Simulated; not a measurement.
GaS in space group P6_3/mmc (No. 194; Ga on 4f, S on 4f), DFT-r²SCAN+D4 with PAW potentials, all energies at zero smearing, with the estimated change up to a 700 eV cutoff added, with one set of potentials and settings (totals compare only within such a set). Cell of 8 atoms (4 Ga, 4 S): -18791.588 eV.

```
element             reference phase  E (eV/atom)
-------  --------------------------  -----------
Ga        Cmce, 4 atoms in the cell   -3790.4264
S        P2/c, 32 atoms in the cell    -905.9104
```

Formation energy per atom, worked out: (-18791.588 − 4×(-3790.4264) − 4×(-905.9104))/8 = -0.780 eV/atom (-75 kJ per mol of atoms), at 0 K, without zero-point energy or fitted corrections.

Symmetry was held in the r²SCAN+D4 relaxation; phonons on a q-mesh show no instability. The references are the lowest solids computed at this level, not always the standard phases.

Potentials: the later of the program's two PAW sets.
